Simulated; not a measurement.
WC2:
```cif
data_C4W2
_chemical_formula_sum 'W2 C4'
_space_group_name_H-M_alt 'P63/mmc'
_space_group_IT_number 194
_space_group_name_Hall '-P 6c 2c'
_cell_length_a 3.23193
_cell_length_b 3.23193
_cell_length_c 9.09688
_cell_angle_alpha 90.000
_cell_angle_beta 90.000
_cell_angle_gamma 120.000
loop_
_atom_site_label
_atom_site_type_symbol
_atom_site_symmetry_multiplicity
_atom_site_Wyckoff_symbol
_atom_site_fract_x
_atom_site_fract_y
_atom_site_fract_z
_atom_site_occupancy
W1 W 2 c 0.33333 0.66667 0.25000 1
C1 C 4 f 0.66667 0.33333 0.15782 1
```

Relaxed with LDA.

Question: Which orbitals make up the states near the Fermi level in DFT-LDA with PAW potentials?

Answer: Within 0.5 eV of the Fermi level: W 5d 46 %, C 2p 45 %. Projections are on Löwdin-orthogonalised atomic valence shells; empty p or d shells of many metals are not among them.

Question: Tabulate the density of states.

Answer: States/eV per cell of 6 atoms, in 0.25 eV bins, energy from the Fermi level.

| E (eV) | total | C 2p | W 5d | C 2s |
|---|---|---|---|---|
| -7.85 | 5.41 | 0.51 | 2.04 | 2.82 |
| -7.60 | 6.81 | 0.73 | 2.29 | 3.71 |
| -7.35 | 1.97 | 0.26 | 0.53 | 1.14 |
| -7.10 | 0.98 | 0.13 | 0.22 | 0.60 |
| -6.85 | 0.52 | 0.07 | 0.09 | 0.34 |
| -6.60 | 0.25 | 0.04 | 0.03 | 0.18 |
| -6.35 | 2.01 | 0.95 | 0.70 | 0.08 |
| -6.10 | 5.51 | 2.69 | 1.99 | 0.12 |
| -5.85 | 3.56 | 1.94 | 1.01 | 0.12 |
| -5.60 | 3.03 | 1.77 | 0.73 | 0.10 |
| -5.35 | 1.90 | 1.07 | 0.56 | 0.03 |
| -5.10 | 1.52 | 0.84 | 0.49 | 0.02 |
| -4.85 | 1.40 | 0.75 | 0.48 | 0.03 |
| -4.60 | 1.29 | 0.62 | 0.55 | 0.04 |
| -4.35 | 2.06 | 0.94 | 0.98 | 0.07 |
| -4.10 | 2.57 | 1.18 | 1.22 | 0.09 |
| -3.85 | 2.94 | 1.38 | 1.33 | 0.13 |
| -3.60 | 3.64 | 1.77 | 1.56 | 0.18 |
| -3.35 | 3.91 | 2.02 | 1.50 | 0.20 |
| -3.10 | 6.40 | 3.63 | 2.07 | 0.40 |
| -2.85 | 6.77 | 3.88 | 2.18 | 0.40 |
| -2.60 | 4.18 | 2.26 | 1.57 | 0.20 |
| -2.35 | 3.45 | 1.83 | 1.26 | 0.24 |
| -2.10 | 2.92 | 1.56 | 0.98 | 0.29 |
| -1.85 | 2.50 | 1.36 | 0.76 | 0.31 |
| -1.60 | 2.13 | 1.18 | 0.62 | 0.27 |
| -1.35 | 3.61 | 2.00 | 1.32 | 0.21 |
| -1.10 | 3.65 | 2.33 | 0.86 | 0.35 |
| -0.85 | 2.26 | 1.52 | 0.45 | 0.21 |
| -0.60 | 2.67 | 1.35 | 1.09 | 0.14 |
| -0.35 | 2.62 | 1.22 | 1.17 | 0.12 |
| -0.10 | 1.70 | 0.85 | 0.70 | 0.08 |
| 0.15 | 1.70 | 0.81 | 0.73 | 0.07 |
| 0.40 | 3.04 | 1.19 | 1.58 | 0.11 |
| 0.65 | 2.82 | 0.95 | 1.64 | 0.10 |
| 0.90 | 2.57 | 0.76 | 1.58 | 0.11 |
| 1.15 | 2.30 | 0.46 | 1.62 | 0.12 |
| 1.40 | 2.05 | 0.42 | 1.44 | 0.10 |
| 1.65 | 1.82 | 0.41 | 1.24 | 0.08 |
| 1.90 | 1.56 | 0.40 | 1.02 | 0.06 |
| 2.15 | 1.39 | 0.39 | 0.89 | 0.05 |
| 2.40 | 1.32 | 0.39 | 0.83 | 0.04 |
| 2.65 | 1.26 | 0.39 | 0.78 | 0.03 |
| 2.90 | 1.23 | 0.40 | 0.76 | 0.02 |
| 3.15 | 1.40 | 0.45 | 0.86 | 0.01 |
| 3.40 | 1.83 | 0.52 | 1.18 | 0.02 |
| 3.65 | 1.42 | 0.44 | 0.87 | 0.04 |
| 3.90 | 2.39 | 0.92 | 1.23 | 0.12 |
| 4.15 | 3.42 | 1.50 | 1.57 | 0.16 |
| 4.40 | 4.64 | 2.29 | 1.88 | 0.20 |
| 4.65 | 6.06 | 2.94 | 2.53 | 0.27 |

Space group P6_3/mmc. The start of the workflow was typed in or built on a structure type; neither database checked (COD, Materials Project) lists it. Whether it is the stable phase at ambient conditions was not checked. The LDA relaxation kept the symmetry of its start. At this level the phase is dynamically unstable (imaginary phonons). No spin polarisation was allowed. Its formation energy is positive at this level, so the cell may be metastable or incomplete. A crystal of weakly bound layers computed without a dispersion correction: the cell and the soft elastic constants depend strongly on that. Spin–orbit coupling is left out wherever it is not named.

Potentials: the earlier of the program's two PAW sets. The files were generated under PBE; for other functionals the program regenerates the frozen cores, and for LDA and PBEsol the local potential too.
